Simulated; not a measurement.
An unnamed-code run. Input:

Unnamed-code input:
```yaml
crystal:
  lattice:
    - [2.6428081535, 0.0, 0.0]
    - [0.0, 2.6428081535, 0.0]
    - [0.0, 0.0, 5.3258427698]
  atoms:
    - { symbol: Ga, position: [0.0, 0.0, 0.5] }
    - { symbol: As, position: [0.0, 0.0, 0.0] }
kpoints:
  mp_grid: { grid: [15, 15, 8] }
basis: { xc_grid: 2 }
hamiltonian:
  xc: lda
  pseudopotentials: { paw: { folder: ./paw }, kind: paw }
scf:
  occupations: { method: gaussian, width: 0.05 }
relax:
  f_tol: 0.002
  max_steps: 60
  cell: { stress_tol: 0.015 }
output: { eigenvalues: true }
```

Output (shortened):

```
Relaxation: its limit of steps is 60 (relax.max_steps)
Pseudopotentials: kind: paw
Pseudopotential: Ga, paw, valence charge 13
Pseudopotential: As, paw, valence charge 15
Functional definition: SPW92
Crystal: 2 atoms, lattice volume = 37.198 Å³
Basis set: ecut = 420 eV, 733 PW (Γ), exchange–correlation on 36×36×72 points (8 copies of the dense FFT grid, shifted against one another)
Bands: 18, of which v1, the nominal top of the filled ones, is band 14 counted from 1 (13 counted from 0)
Symmetry: 16 space group operations
Space group: P4/mmm (ITA 123), of the structure as read, at distance tolerance 3.3e-5 Å
k-points: 180 of 1800
PAW frozen core: Ga, regenerated for the run's functional, and the local potential with it
PAW frozen core: As, regenerated for the run's functional, and the local potential with it
Initial density: superposition of atomic densities (chi_scale 0.1, normalization cell, long waves kept (reshape's long-wave potential 0.08 eV rms))
Initial wavefunctions: pseudopotential atomic-orbital guess
Eigensolver: davidson
Functional: x = slater, c = lda
all-band conjugate gradients solve this SCF's bands
SCF 1 converged in 8 iterations: F = -8480.547533 eV  dr2 = 2.33e-8
relax step   1: F+E_penalty+E_count = -8480.54753298 eV  Δ(F+E_penalty+E_count) = +0.000e0 eV  max|allowed force component| = 0.0 eV/Å  Δτ_max = 0.0000 Å  P = +0.415 GPa  Ω = 37.198 Å³  (8 SCF iters, dr2 threshold 1.00e-7 eV, accepted)
density extrapolation: transplant  |δρ|_rms = 2.557e-2 e/Å³  SAD shift = 1.335e-2 e/Å³
Crystal: 2 atoms, lattice volume = 37.417 Å³
Initial density: handed on by an earlier stage of this run
Initial wavefunctions: those handed on with the density
SCF 2 converged in 6 iterations: F = -8480.548172 eV  dr2 = 2.62e-11
relax step   2: F+E_penalty+E_count = -8480.54817205 eV  Δ(F+E_penalty+E_count) = -6.391e-4 eV  max|allowed force component| = 0.0 eV/Å  Δτ_max = 0.0000 Å  P = -0.027 GPa  Ω = 37.417 Å³  energy of the carried Pulay correction = -4.681e-5 eV  (6 SCF iters, dr2 …
density extrapolation: transplant  |δρ|_rms = 2.541e-2 e/Å³  SAD shift = 1.301e-3 e/Å³
Crystal: 2 atoms, lattice volume = 37.407 Å³
SCF 3 converged in 6 iterations: F = -8480.548185 eV  dr2 = 5.06e-13
relax step   3: F+E_penalty+E_count = -8480.54818499 eV  Δ(F+E_penalty+E_count) = -1.294e-5 eV  max|allowed force component| = 0.0 eV/Å  Δτ_max = 0.0000 Å  P = -0.003 GPa  Ω = 37.407 Å³  energy of the carried Pulay correction = -4.535e-5 eV  (6 SCF iters, dr2 …
density extrapolation: transplant  |δρ|_rms = 2.541e-2 e/Å³  SAD shift = 4.001e-4 e/Å³
Crystal: 2 atoms, lattice volume = 37.407 Å³
SCF 4 converged in 6 iterations: F = -8480.548186 eV  dr2 = 2.81e-14
relax step   4: F+E_penalty+E_count = -8480.54818570 eV  Δ(F+E_penalty+E_count) = -7.120e-7 eV  max|allowed force component| = 0.0 eV/Å  Δτ_max = 0.0000 Å  P = +0.000 GPa  Ω = 37.407 Å³  energy of the carried Pulay correction = -4.539e-5 eV  (6 SCF iters, dr2 …
Crystal: 2 atoms, lattice volume = 37.407 Å³
Initial wavefunctions: pseudopotential atomic-orbital guess (no wavefunctions were taken with the density)
SCF 5 converged in 9 iterations: F = -8480.548231 eV  dr2 = 1.42e-18
relax step   5: F+E_penalty+E_count = -8480.54823085 eV  Δ(F+E_penalty+E_count) = -4.515e-5 eV  max|allowed force component| = 0.0 eV/Å  Δτ_max = 0.0000 Å  P = +0.000 GPa  Ω = 37.407 Å³  stress off target by 2.95e-3 GPa  SCF on the basis re-selected at this …
SCF converged after 9 iterations
Stability not checked: this state was not tested for a lower state beside it, because too few of the mixer's solves of this state at the end of the SCF gave a …
Free energy (F): -8480.548231 eV
Harris-Foulkes:  -8480.548231 eV  (|F-HF|=1.82e-12)
Internal energy: -8480.547132 eV  (E = F + TS)
E sigma→0 (E₀):  -8480.547681 eV
Entropy (-TS):   -0.001099 eV (-0.550 meV/atom)
Fermi energy:    10.496606 eV
--- Per-component energies (eV) ---
  E_band       = -261.423677
  E_kinetic    = 210.344514
  E_local      = -3088.825124  (includes V_loc(G=0)·N_el)
  E_nonlocal   = -484.244049
  E_hartree    = 1875.815503
  E_xc         = -134.531269
  E_vxc        = -131.839816  (∫ρ·V_xc dr)
  E_paw        = -3842.357117  (= ΣΔE_a)
  E_vpaw       = -518.490022  (= ΣTr[D̂ρ^β])
  E_aug_tail   = -0.000186  (compensation charges beyond the density's cutoff)
  E_ewald      = -3020.553114
  E_core_change = 3.803710  (= ΣΔE_core)
  E_smearing   = -0.001099  (= −TS)
  E_closure    =  0.000000  (closes the sum)
  Σ components = -8480.548231   (vs F -8480.548231, Δ=0.00e0)
--- Forces (eV/Å), atoms counted from 1 ---
  atom   1  Ga     0.00000000     0.00000000     0.00000000
  atom   2  As     0.00000000     0.00000000     0.00000000
  max |Σ_I F_I| component: 0.0 eV/Å
--- Stress (GPa, compression-positive) ---
       -0.000894       0.000000       0.000000
        0.000000      -0.000894       0.000000
        0.000000       0.000000       0.002946
  P = ⅓ Tr σ = 0.0004 GPa (0.004 kbar)
  The stress holds the Pulay correction. Without it, at fixed plane waves, as pw.x and ABINIT print it: P = -0.0317 GPa
  The stress includes an estimate of the error left by incomplete SCF convergence (largest component 0.0000 GPa).
--- Band table (eV; the first three rows and the last of 180) ---
  k-point 0: bands = ["-25.7202", "-25.5891", "-25.5885", "-25.5480", "-25.5480", "-4.7821", "-4.7328", "-4.2638", "-4.2638", "-4.1684", "-3.8446", "2.1498", "4.4222", "15.8222", "15.8222", "17.0200", "20.2175", "20.7410"]
  k-point 1: bands = ["-25.7202", "-25.5891", "-25.5885", "-25.5480", "-25.5480", "-4.7821", "-4.7142", "-4.2638", "-4.2638", "-4.1684", "-3.8337", "1.7205", "5.0611", "15.8449", "15.8449", "15.9046", "20.2434", "21.4882"]
  k-point 2: bands = ["-25.7202", "-25.5891", "-25.5884", "-25.5480", "-25.5480", "-4.7821", "-4.6694", "-4.2640", "-4.2640", "-4.1684", "-3.8036", "1.0406", "6.3780", "13.9360", "15.9015", "15.9015", "20.3096", "21.5118"]
  k-point 179: bands = ["-25.6638", "-25.5815", "-25.5815", "-25.5433", "-25.5231", "-4.6222", "-4.4633", "-4.4624", "-4.2961", "-4.0204", "3.2960", "7.1120", "7.2225", "8.6285", "10.9088", "11.0777", "14.1893", "16.1568"]
  band table: 18 of 18 bands, residual norms ≤ 1.0e-3 eV
--- Relaxed structure (4 steps of the walk, 4 accepted, 1 SCFs on fresh bases) ---
  F+E_penalty+E_count = -8480.54823085 eV   max|allowed force component| = 0.0 eV/Å   (the final SCF, on the basis selected at the relaxed cell)
to start a new deck from the relaxed geometry:
  cell:  # Å, volume = 37.4065 Å³
    - [2.642585073757874, 0.0, 0.0]
    - [0.0, 2.642585073757874, 0.0]
    - [0.0, 0.0, 5.356605563229955]
  atoms:
    - { symbol: Ga, position: [0.0, -1.2945089579760943e-49, 0.5] }
    - { symbol: As, position: [0.0, 1.2945089579760943e-49, 0.0] }
```

Cost: very roughly 12 core-seconds on shared cores.

The workflow started from a Materials Project entry (that database holds measured and hypothetical structures alike); the Crystallography Open Database copy checked does not list it. It is not the phase usual at ambient conditions (space group No. 216). The LDA relaxation kept the symmetry of its start; whether a distortion lowers the energy is not shown. Scalar-relativistic: spin–orbit coupling is off unless named, which matters more the heavier the elements.

Potentials: the earlier of the program's two PAW sets. The files were generated under PBE; for other functionals the program regenerates the frozen cores, and for LDA and PBEsol the local potential too.

The unnamed code is a plane-wave DFT program.
